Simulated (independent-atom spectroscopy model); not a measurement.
Simulated: specular X-ray reflectivity by Parratt recursion with Névot-Croce roughness and Henke factors; no beam divergence or background; θ is the grazing angle of incidence, not 2θ. Photon energy 6930.3 eV (λ = 1.7890 Å).

Q: A film of Fe lies on SrTiO₃ (density 5.12 g/cm³, roughness 0.72 nm). What thickness, density and surface roughness give this curve?

(θ (°), log₁₀ R): (0.100, -0.01), (0.150, -0.01), (0.200, -0.01), (0.250, -0.02), (0.300, -0.02), (0.350, -0.04), (0.400, -0.18), (0.450, -0.55), (0.500, -1.21), (0.550, -1.79), (0.600, -1.76), (0.650, -1.78), (0.700, -1.97), (0.750, -2.30), (0.800, -2.73), (0.850, -2.95), (0.900, -2.87), (0.950, -2.84), (1.000, -2.94), (1.050, -3.18), (1.100, -3.55), (1.150, -3.93), (1.200, -3.95), (1.250, -3.82), (1.300, -3.80), (1.350, -3.92), (1.400, -4.19), (1.450, -4.60), (1.500, -5.03), (1.550, -4.96), (1.600, -4.78), (1.650, -4.75), (1.700, -4.87), (1.750, -5.14), (1.800, -5.62), (1.850, -6.25), (1.900, -6.07), (1.950, -5.78), (2.000, -5.72), (2.050, -5.83), (2.100, -6.10), (2.150, -6.62), (2.200, -7.68), (2.250, -7.32), (2.300, -6.84), (2.350, -6.73), (2.400, -6.82), (2.450, -7.08), (2.500, -7.57), (2.550, -8.68), (2.600, -8.57), (2.650, -7.93), (2.700, -7.78), (2.750, -7.84), (2.800, -8.07), (2.850, -8.48)

A: The curve was made with thickness 14.1 nm, density 7.42 g/cm³ and roughness 0.92 nm. In a fit the fringe spacing fixes the thickness, the fringe contrast, and the critical angle where the film's is the higher one, the density, and the decay at high angle the roughness. Three successive clear minima on this grid, from 1.85° to 2.55°, give λ/(2Δsin θ) ≈ 15 nm without a refraction correction.
